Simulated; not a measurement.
# CaMg: what symmetry allows forces and stress to be

```
Ca Mg
1.0
     3.62138    0.00000    0.00000
    -1.81069    3.13621    0.00000
     0.00000    0.00000   11.45791
Ca Mg
2 2
Direct
  0.66667 0.33333 0.63701
  0.33333 0.66667 0.36299
  0.33333 0.66667 0.89839
  0.66667 0.33333 0.10161
```

Level of theory: DFT PBEsol, scalar-relativistic, plane waves, PAW.

Settings: cutoff 420 eV, Γ-centred mesh 15×15×4 on the computed 4-atom cell, Gaussian smearing of 0.10 eV; no spin polarisation.

This distorted cell has space group P-3m1, with 12 operations.

Q: Without a calculation: in which directions can each atom feel a force?

A: A force must be left unchanged by every operation that keeps its atom in place, so it lies in the space that those operations leave fixed. Atoms that the group maps onto each other feel forces of one size.
```json
{"atom": "Ca1", "site symmetry": "3m.", "operations at the site": "6", "equivalent to atom": "1", "allowed force (Cartesian)": "along (0.00, 0.00, 1.00)"}
{"atom": "Ca2", "site symmetry": "3m.", "operations at the site": "6", "equivalent to atom": "1", "allowed force (Cartesian)": "along (0.00, 0.00, 1.00)"}
{"atom": "Mg3", "site symmetry": "3m.", "operations at the site": "6", "equivalent to atom": "3", "allowed force (Cartesian)": "along (0.00, 0.00, 1.00)"}
{"atom": "Mg4", "site symmetry": "3m.", "operations at the site": "6", "equivalent to atom": "3", "allowed force (Cartesian)": "along (0.00, 0.00, 1.00)"}
```

That leaves 2 independent force components of 12. A relaxation in this cell that keeps the symmetry moves the atoms in these directions alone.

Q: And the stress tensor?

A: It must be invariant under the point group, which leaves 2 independent components: yz, xz, xy vanish; xx = yy.

Q: Do the computed values obey this?

A: Yes. Forces (eV/Å):
```
Ca1  0.000  0.000  0.310
Ca2  0.000  0.000 -0.310
Mg3  0.000  0.000 -0.348
Mg4  0.000  0.000  0.348
```

Stress (GPa, compression positive, xx yy zz yz xz xy): -0.15 -0.15 -1.29 0.00 0.00 0.00. The program imposes the same operations on density, forces and stress, so this confirms the analysis and is no independent test of the calculation.

The PBEsol single point behind this (4 atoms in its input) needed 31 s on one thread (processor not recorded). The program was a development build.
